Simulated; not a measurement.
SiC in space group P6_3mc (No. 186; Pearson symbol hP16) at seven volumes, DFT-r²SCAN with PAW potentials, shape and atoms relaxed at each. One row is withheld.

```tsv
V (Å³/atom)	P (GPa)	gap on the k-mesh (eV)
9.403	25.71	2.11
9.713	?	?
10.023	7.35	2.13
10.333	0.00	2.13
10.643	-6.35	2.14
10.953	-11.83	2.14
11.263	-16.56	2.14
```

Problem. Fit the shown pressures and predict the withheld one.

Solution. P = (3/2)B₀(x^(7/2) − x^(5/2))[1 + (3/4)(B′ − 4)(x − 1)] with x = (V₀/V)^(2/3). Least squares on the six rows gives V₀ = 10.333 Å³/atom, B₀ = 227 GPa, B′ = 3.87. At V = 9.713, x = 1.0421 and P = 15.83 GPa. The run itself gave 15.86 GPa.

Problem. Do the same for the gap.

Solution. A parabola in y = ln(V/V₀) gives E_g = 2.13 + (0.2)y + (-1)y² eV, coefficients rounded; at y = -0.0619 the unrounded fit gives 2.12 eV. The run gave 2.12 eV.

The workflow started from an entry of the Crystallography Open Database (COD). Its sites differ from those of the usual phase in this space group: this is a polytype with eight Si–C bilayers in the cell. Symmetry was held in the r²SCAN relaxation; of distortions, only those at the zone centre were tested.

Potentials: the later of the program's two PAW sets.
